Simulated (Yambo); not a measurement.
Yambo run on SiO$_{2}$ (space group Pna2_1, No. 33). The wavefunctions are norm-conserving PBEsol (Quantum ESPRESSO, 84 Ry, scalar-relativistic) ones on a 2×2×2 mesh (32 occupied bands); a = 5.041 Å, b = 6.981 Å, c = 5.023 Å, α = β = γ = 90.00°.

Yambo input:

```
rim_cut
gw0
dyson
el_el_corr
HF_and_locXC
cohsex
em1s
RandQpts= 1000000
RandGvec= 1 Ry
EXXRLvcs= 84 Ry
VXCRLvcs= 336 Ry
Chimod= "HARTREE"
% BndsRnXs
 1 | 327 |
%
NGsBlkXs= 8 Ry
% LongDrXs
 1.0 | 1.0 | 1.0 |
%
ExtendOut
% QPkrange
 1 | 1 | 32 | 33 |
%
```

k points by index: 1 = Γ.

Resulting energies as the program prints them:

```
#    K-point    Band    Eo [eV]    E [eV]    E-Eo [eV]    Vxc [eV]    Vnlxc [eV]    Sc|Eo [eV]    Re(Z)    Im(Z)
#
    1    32    0.000000    -3.945367    -3.945367    -19.68107    -25.60213    1.975693    1.000000    0.000000
    1    33    5.822327    6.242166    0.419839    -9.718482    -5.543829    -3.754814    1.000000    0.000000
```
(The two width columns are left out.) Convergence of these settings isn't established.

Geometry of the Materials Project entry, not relaxed at this level.

This is not the ordinary phase of the substance; no match was found in the copy of COD used, and its stability was not checked.
